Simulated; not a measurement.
Starting cell, HfSi2 (C49 type, space group Cmcm):

```
CELL_PARAMETERS angstrom
      1.82509    -7.17553     0.00000
      1.82509     7.17553     0.00000
      0.00000     0.00000     3.63517
ATOMIC_POSITIONS crystal
  Si 0.94477 0.05523 0.75000
  Si 0.05523 0.94477 0.25000
  Si 0.24986 0.75014 0.75000
  Si 0.75014 0.24986 0.25000
  Hf 0.60475 0.39525 0.75000
  Hf 0.39525 0.60475 0.25000
```

Scan: atom 6 (Hf, nearest neighbour Si at 2.672 Å; its periodic images, 3.6 Å or more away, move with it) is displaced along Cartesian x, direction (1.000, 0.000, 0.000) in Cartesian axes, by s. The other atoms stay.

Level of theory: PBEsol (plane waves to 420 eV, PAW, scalar-relativistic). k mesh 11×11×10 (Γ-centred), Fermi-Dirac smearing 0.05 eV. The energy includes the smearing's −TS. With partly filled bands, energies and forces of such displacements shift with the k mesh and the smearing. HfSi2 is run without spin polarisation. HfSi2 was relaxed with its symmetry unable to fall. Relaxed HfSi2 has the space group of a phase filed in the COD or a table of measured cells, and wasn't matched to it further. Spin-orbit coupling is left out, though Hf is heavy. The PAW data are the program's earlier set. ΔE is measured from the undisplaced structure. The last digit holds for this mesh only.

```csv
s (Å),ΔE (meV/cell)
-0.800,4462.4
-0.640,2854.8
-0.480,1596.2
-0.320,706.8
-0.160,175.8
0.000,0.0
0.160,175.8
0.320,706.8
0.480,1596.2
0.640,2854.8
0.800,4462.4
```

Question: What force constant k = d²E/ds² at s = 0 does the table give?

Answer: 14 eV/Å². It is the second difference of the nearest points, corrected with the next pair.

Question: With k = 13.75 eV/Å² from the forces, is the well harmonic out to s = 0.800 Å?

Answer: ½ks² = 4400 meV/cell against the computed 4462 meV/cell, so the well is close to harmonic there.

(A displaced cell: forces are minus the slopes of the energy, force constants its curvatures, and phonons follow from these.)
